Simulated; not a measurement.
PW:
Space group Pm-3m (No. 221); a = 2.9859 Å, b = 2.9859 Å, c = 2.9859 Å, α = 90.00°, β = 90.00°, γ = 90.00°

```csv
atom,site,symmetry,x,y,z
W,1a,m-3m,0.0000,0.0000,0.0000
P,1b,m-3m,0.5000,0.5000,0.5000
```

Relaxed with PBEsol.

Q: Decompose the optical modes at the zone centre into irreducible representations, and say which are infrared and Raman allowed.

A: Point group m-3m: Γ_opt = T1u. Infrared: T1u. Raman: none.

Q: Assign frequencies (DFPT, plane-wave PAW PBEsol).

A: T1u 218 cm⁻¹.

The cell is a constructed one: a structure type filled with these elements; neither database checked (COD, Materials Project) lists it. COD files the formula under space group No. 62. Whether it is the stable phase at ambient conditions was not checked. The PBEsol relaxation kept the symmetry of its start; its stability against distortions is not shown here. The run is not spin-polarised. As this level gives no gap, phonon frequencies hold no LO–TO term and depend on the k-mesh and smearing (Fermi–Dirac, 0.1 eV here). Spin–orbit coupling is left out wherever it is not named.

Potentials: the earlier of the program's two PAW sets. The files were generated under PBE; for other functionals the program regenerates the frozen cores, and for LDA and PBEsol the local potential too.
